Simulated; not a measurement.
Problem. Each is relaxed and computed with PBE (plane waves, PAW). Which is the only metal?
A. Ca6Sb2PN, Fm-3m (Ca on 24e, Sb on 8c, P on 4a, N on 4b)
B. Sb2Se3, P-3m1, layered (Se–Sb–Se–Sb–Se slabs, one per cell)
C. BeTe, P6_222 (Be on 3d, Te on 3c)
D. InSb, P6_222 (In on 3c, Sb on 3d)

Solution. D, InSb, P6_222 (In on 3c, Sb on 3d). InSb: metal; BeTe: gap 1.40 eV (indirect); Sb2Se3: gap 0.40 eV (indirect); Ca6Sb2PN: gap 0.63 eV (direct). Constructed cells (a structure type filled with these elements, in neither database checked): BeTe, P6_222 (Be on 3d, Te on 3c); Sb2Se3, P-3m1 (started from the La2O3 type, relaxed to layered slabs). Typed or built starts, not in the databases checked: InSb, P6_222 (In on 3c, Sb on 3d); Ca6Sb2PN, Fm-3m (Ca on 24e, Sb on 8c, P on 4a, N on 4b). Not the usual ambient phase: InSb, P6_222 (In on 3c, Sb on 3d); BeTe, P6_222 (Be on 3d, Te on 3c); Sb2Se3, P-3m1. All cells were relaxed under the symmetry of their starts (and spin orders); stability against distortions was not tested throughout. Scalar-relativistic: spin–orbit coupling is off unless named, which matters more the heavier the elements.

Potentials: the later of the program's two PAW sets.
